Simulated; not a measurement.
# zincblende-structured AcS

The computed numbers are results of PBE, scalar-relativistic (no spin polarisation) in a plane-wave PAW code at 600 eV, 10×10×10 k-mesh, Gaussian smearing of 0.05 eV. The datasets are the program's generated set soft_2.

```
Ac S
1.0
     0.00000    3.38324    3.38324
     3.38324    0.00000    3.38324
     3.38324    3.38324    0.00000
Ac S
1 1
Direct
  0.00000 0.00000 0.00000
  0.25000 0.25000 0.25000
```

The cell came from substitution into a structure type; whether the compound takes it is for experiment to say.

The cell above was scaled in volume, its shape and atoms being fixed by the lattice's symmetry. Energies are counted from the cell above.

Cell and atoms are those of this level's equilibrium.

```json
{"V (Å³/atom)": "36.596", "ΔE (meV/atom)": "17.97", "P from the stress (GPa)": "2.87"}
{"V (Å³/atom)": "37.177", "ΔE (meV/atom)": "9.17", "P from the stress (GPa)": "2.00"}
{"V (Å³/atom)": "37.951", "ΔE (meV/atom)": "2.14", "P from the stress (GPa)": "0.94"}
{"V (Å³/atom)": "38.726", "ΔE (meV/atom)": "0.00", "P from the stress (GPa)": "0.00"}
{"V (Å³/atom)": "39.500", "ΔE (meV/atom)": "2.17", "P from the stress (GPa)": "-0.84"}
{"V (Å³/atom)": "40.275", "ΔE (meV/atom)": "8.15", "P from the stress (GPa)": "-1.59"}
{"V (Å³/atom)": "41.436", "ΔE (meV/atom)": "23.41", "P from the stress (GPa)": "-2.59"}
{"V (Å³/atom)": "42.598", "ΔE (meV/atom)": "45.30", "P from the stress (GPa)": "-3.44"}
```

Task: Do the energies and the pressures agree? Compare −ΔE/ΔV between neighbouring points (1 meV/Å³ = 0.1602 GPa) with the mean of their pressures.

Result: 
| interval (Å³/atom) | −ΔE/ΔV (GPa) | mean P (GPa) |
| --- | --- | --- |
| 36.60 to 37.18 | 2.4 | 2.4 |
| 37.18 to 37.95 | 1.5 | 1.5 |
| 37.95 to 38.73 | 0.4 | 0.5 |
| 38.73 to 39.50 | -0.4 | -0.4 |
| 39.50 to 40.27 | -1.2 | -1.2 |
| 40.27 to 41.44 | -2.1 | -2.1 |
| 41.44 to 42.60 | -3.0 | -3.0 |
They differ by 0.03 GPa at most.

Task: What do the two routes give for V0, B0 and B0′?

Result: A third-order Birch–Murnaghan fit of the energies: V0 = 38.71 Å³/atom, B0 = 45 GPa, B0′ = 4.7. A polynomial of P in ln V, with B = −dP/d ln V at P = 0: V0 = 38.73 Å³/atom, B0 = 44 GPa, B0′ = 4.6.

B0·V0 = 44.7 GPa × 38.71 Å³ = 10.79 eV/atom sets the scale: near the minimum ΔE ≈ ½ B0 V0 x², with x = V/V0 − 1, and a pressure of 0.4 GPa squeezes the volume by about 1 %. At the ends of the curve: x = −5.5 % predicts 16.1 meV/atom and the run gives 18.0; x = +10.0 % predicts 54.3 meV/atom and the run gives 45.3. The curve is steeper than the parabola on the compressed side and flatter on the expanded side: the bulk modulus rises with pressure.

For elements this heavy, spin–orbit coupling would shift levels and gaps; it isn't included here. The cell is a metal with an odd number of electrons, and spin polarisation wasn't tried.

Timing: 8 of the runs behind this (PBE single point; inputs of 2 atoms) needed 5.1 to 33 s of wall time each (median 6.4 s), on 2 threads of Arm Neoverse V1. Launch command: `dft run input.yaml --threads 2 --pin off --max-ram 3072MiB --backend cpu --events-out ev --progress --plain --runs-dir out`. The hosts were shared, and the program was a development build.
